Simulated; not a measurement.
BC$_{3}$:
```yaml
crystal:
  lattice:
    - [5.14840, 0.00000, 0.00000]
    - [-2.57420, 4.45865, 0.00000]
    - [0.00000, 0.00000, 26.00000]
  atoms:
    - { symbol: C, position: [0.31716, 0.15858, 0.50000] }
    - { symbol: C, position: [0.15858, 0.31716, 0.50000] }
    - { symbol: C, position: [0.84142, 0.15858, 0.50000] }
    - { symbol: C, position: [0.68284, 0.84142, 0.50000] }
    - { symbol: C, position: [0.84142, 0.68284, 0.50000] }
    - { symbol: C, position: [0.15858, 0.84142, 0.50000] }
    - { symbol: B, position: [0.33333, 0.66667, 0.50000] }
    - { symbol: B, position: [0.66667, 0.33333, 0.50000] }
```
Free-standing layer in the xy plane with vacuum along z and no interaction between images.

In-plane strain on the r²SCAN+D4-relaxed layer, atoms relaxed; the unnamed program at the r²SCAN+D4 level (PAW). Band edges on the k-mesh, from the upper vacuum level. Strained cells keep their symmetry and size, so buckling under compression is not allowed; words on stability below refer to the unstrained layer.

```
strain x / y (%)  ΔE (meV/atom)  tension xx (N/m)  tension yy (N/m)    VBM (eV)    CBM (eV)
----------------  -------------  ----------------  ----------------  ----------  ----------
-4 / -4                   105.3            -16.12            -16.12       -5.26       -4.80
-2 / -2                    25.0             -7.30             -7.30       -5.50       -4.83
-1 / 0               (withheld)        (withheld)        (withheld)  (withheld)  (withheld)
0 / 0                       0.0              0.00              0.00       -5.72       -4.85
1 / 0                (withheld)        (withheld)        (withheld)  (withheld)  (withheld)
2 / 2                      22.5              5.99              5.99       -5.90       -4.87
4 / 4                      85.3             10.86             10.86       -6.07       -4.87
```

Question: Some entries are withheld; supply them.

Answer: 
- 1 / 0, ΔE (meV/atom): 2.5
- 1 / 0, tension xx (N/m): 2.74
- 1 / 0, tension yy (N/m): 0.47
- 1 / 0, VBM (eV): -5.71
- 1 / 0, CBM (eV): -4.90
- -1 / 0, ΔE (meV/atom): 2.6
- -1 / 0, tension xx (N/m): -2.89
- -1 / 0, tension yy (N/m): -0.51
- -1 / 0, VBM (eV): -5.60
- -1 / 0, CBM (eV): -4.87

Space group P6/mmm (BC3-type). The layer was typed in or built on a layer type; whether it exists free-standing was not checked. It is flat by the symmetry kept. Symmetry was held in the r²SCAN+D4 relaxation; whether a distortion lowers the energy is not shown.

Potentials: the later of the program's two PAW sets.

Edges and masses are those of Kohn–Sham bands, whose gap is no quasiparticle gap.
